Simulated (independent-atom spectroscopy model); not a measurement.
**IrO₂: electron backscattering and penetration**

Material: IrO₂, density 11.66 g/cm³ (nominal value). Monte Carlo simulation with 6000 electron tracks, free-atom Dirac elastic cross sections and the Joy-Luo stopping power; no straggling, secondaries or channelling.

Beam tilt 0° from the normal.

| beam (keV) | backscatter coefficient | mean exit energy / beam energy | depth holding 99 % of tracks (nm) | median deposition depth (nm) | radius holding 90 % of exits (nm) |
| --- | --- | --- | --- | --- | --- |
| 7 | 0.39 | 0.75 | 170 | 50 | 78 |
| 30 | 0.43 | 0.75 | 1600 | 450 | 830 |
| 50 | 0.46 | 0.76 | 3600 | 1000 | 1900 |

Run: 2.2 s of CPU time on 1 thread of Intel(R) Xeon(R) Processor @ 2.60GHz (shared host), peak memory 0.87 GiB.
